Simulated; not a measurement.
Q: MgSnN2 in space group Pna2_1 (No. 33; Mg on 4a, Sn on 4a, N on 4a, N on 4a) is relaxed with PBEsol (plane waves, PAW). What lattice parameters of the conventional cell result?

A: a = 5.912 Å, b = 6.885 Å, c = 5.477 Å.

Q: Give the free coordinates with the occupied sites.

A: In one choice of origin and axes:

```json
[
 {"atom": "Mg", "site": "4a", "symmetry": "1", "x": "0.4168", "y": "0.1245", "z": "0.4929"},
 {"atom": "Sn", "site": "4a", "symmetry": "1", "x": "0.0832", "y": "0.1257", "z": "0.9957"},
 {"atom": "N", "site": "4a", "symmetry": "1", "x": "0.0786", "y": "0.1222", "z": "0.3751"},
 {"atom": "N", "site": "4a", "symmetry": "1", "x": "0.0851", "y": "0.6274", "z": "0.3772"}
]
```

Q: Is it a metal or does it have a gap at this level?

A: A gap of 1.12 eV, direct.

The cell was relaxed with PBEsol under the symmetry of its start. Spin–orbit coupling is left out wherever it is not named.

Potentials: the later of the program's two PAW sets.
